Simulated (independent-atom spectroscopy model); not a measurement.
**X-ray reflectivity of MgF₂ / Ru / SiC**

Simulated: specular X-ray reflectivity by Parratt recursion with Névot-Croce roughness and Henke factors; no beam divergence or background; θ is the grazing angle of incidence, not 2θ. Photon energy 10000 eV; layers from the top.

| layer | density (g/cm³) | thickness (nm) | roughness of its top (nm) |
| --- | --- | --- | --- |
| MgF₂ | 2.77 | 2.81 | 0.28 |
| Ru | 10.58 | 26 | 0.25 |
| SiC | 3.21 | substrate | 0.95 |

```csv
θ (°),log₁₀ R
0.08,-0.01
0.11,-0.01
0.14,-0.01
0.17,-0.02
0.2,-0.02
0.23,-0.03
0.26,-0.04
0.29,-0.05
0.32,-0.09
0.35,-0.22
0.38,-1.02
0.41,-0.87
0.44,-1.94
0.47,-1.45
0.5,-1.57
0.53,-2.68
0.56,-2.23
0.59,-2.02
0.62,-2.45
0.65,-3.77
0.68,-2.72
0.71,-2.53
0.74,-2.85
0.77,-3.71
0.8,-3.13
0.83,-2.83
0.86,-2.98
0.89,-3.44
0.92,-3.30
0.95,-3.03
0.98,-3.08
1.01,-3.36
1.04,-3.39
1.07,-3.20
1.1,-3.21
1.13,-3.39
1.16,-3.48
1.19,-3.39
1.22,-3.38
1.25,-3.50
1.28,-3.62
1.31,-3.60
1.34,-3.60
1.37,-3.69
1.4,-3.81
1.43,-3.84
1.46,-3.86
1.49,-3.94
1.52,-4.05
1.55,-4.13
1.58,-4.18
1.61,-4.25
1.64,-4.36
1.67,-4.47
1.7,-4.55
1.73,-4.62
1.76,-4.73
1.79,-4.84
1.82,-4.93
1.85,-4.99
```

The reflectivity stays below one half from 0.38° on. Away from its ends the grid shows 8 minima deeper than 0.02 in log₁₀ R, and log₁₀ R is -5.0 at 1.85°.
